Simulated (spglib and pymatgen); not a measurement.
Film: MnPt, P4/mmm (No. 123), a = b = 2.9507 Å, c = 3.4537 Å, α = β = γ = 90.00°.

Substrate: Ge, Fd-3m, origin choice 1 (No. 227), a = b = c = 5.6749 Å, α = β = γ = 90.00°; face (111).

Q: Find a small coincidence cell for low-index faces of MnPt on Ge (111), and its misfit.

A: One answer among several that fit: lattice matching after Zur and McGill, cells up to 250 Å², about 3 % in length and 1 % in angle, strain as put on the film; geometry alone, chemistry at the interface ignored.

| film face | film meshes | substrate meshes | area (Å²) | side 1 (Å) | side 2 (Å) | angle (°) | strain 1 (%) | strain 2 (%) |
|---|---|---|---|---|---|---|---|---|
| (001) | 18 | 11 | 153.4 | 10.62 | 14.47 | 87.0 | -0.2 | -1.9 |
| (100) | 8 | 6 | 83.7 | 6.95 | 12.04 | 90.0 | +1.6 | +1.0 |
| (110) | 12 | 12 | 167.3 | 10.62 | 16.05 | 79.1 | -2.0 | -1.2 |
| (101) | 12 | 12 | 167.3 | 12.04 | 13.90 | 90.0 | +2.0 | +2.0 |

Ge: The structure is the DFT-relaxed one (GGA, GGA+U or r2SCAN) of Materials Project entry mp-32.

The structure is the DFT-relaxed one (GGA, GGA+U or r2SCAN) of Materials Project entry mp-1670. By spglib and pymatgen, symprec 0.01 Å.
